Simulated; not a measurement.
Is this AlB2N3 stable against decomposition?

Method: DFT PBE, scalar-relativistic, plane waves, PAW. Settings: cutoff 420 eV, Γ-centred meshes spaced at most about 0.3 Å⁻¹ (2π included), Gaussian smearing. No spin polarisation.

Formation energies are uncorrected and refer to the elements' standard structures at the same level (N₂ as a molecule).

These are static total energies at zero pressure. No dispersion correction is applied, so the spacing and binding between layers, chains or molecules are poorly described (AlB2N3 P6_3/mmc, BN P6_3/mmc).

The competitors are the elements and 6 reference phases of this chemical system (from databases or known types, among them AlBN2, AlN, B13N2, BN), relaxed at the same level; other known phases may be missing.

The candidate was reached from: B/Al ordered on a cell of BN.

Space group P6_3/mmc (No. 194). a = 2.770 Å, b = 2.770 Å, c = 21.665 Å, α = 90.00°, β = 90.00°, γ = 120.00°
```json
{"atom": "Al", "site": "2d", "symmetry": "-6m2", "x": "0.3333", "y": "0.6667", "z": "0.7500"}
{"atom": "B", "site": "4f", "symmetry": "3m.", "x": "0.3333", "y": "0.6667", "z": "0.0935"}
{"atom": "N", "site": "2c", "symmetry": "-6m2", "x": "0.3333", "y": "0.6667", "z": "0.2500"}
{"atom": "N", "site": "4f", "symmetry": "3m.", "x": "0.3333", "y": "0.6667", "z": "0.5933"}
```

Question: Is it stable, and against what?

Answer: Not stable. Its formation energy is -0.463 eV/atom. The lowest competing mixture at this composition is this:

| phase | space group | source | share of atoms | ΔE_f (eV/atom) |
| --- | --- | --- | --- | --- |
| AlN | P6_3mc (No. 186) | COD | 0.3333 | -1.368 |
| BN | P6_3/mmc (No. 194) | Materials Project | 0.6667 | -1.252 |

The mixture lies at -1.291 eV/atom, and the candidate lies 0.83 eV/atom above it. The candidate matches no cell in the subsets of the Crystallography Open Database and the Materials Project at hand. The margin is far too high for a likely synthesis.
